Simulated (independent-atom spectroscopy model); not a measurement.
**Ion backscattering of Sr₂NiIrO₆**

Material: Sr₂NiIrO₆, density 6.866 g/cm³ (from a DFT-relaxed cell). Simulated ion backscattering from a thin film (Rutherford cross sections with L'Ecuyer screening, mean atomic weights, no energy loss or resonances); ideal resolution, and atoms about as light as the ion give no peak.

Conditions: 1.5 MeV ⁴He ions, scattering angle 150°.

| energy (keV) | assignment | relative intensity | kinematic factor | cross section (b/sr) |
| --- | --- | --- | --- | --- |
| 577 | O | 5.9 | 0.3848 | 0.151 |
| 1162 | Ni | 13.3 | 0.7750 | 2.05 |
| 1265 | Sr | 49.2 | 0.8431 | 3.77 |
| 1388 | Ir | 100.0 | 0.9252 | 15.3 |

Question: How do the shares of the listed intensity compare with the atomic fractions?

Answer: Ir: 59.4 % of the intensity, 10.0 % of the atoms; Sr: 29.2 % of the intensity, 20.0 % of the atoms; Ni: 7.9 % of the intensity, 10.0 % of the atoms; O: 3.5 % of the intensity, 60.0 % of the atoms. The Rutherford cross section grows roughly as Z².
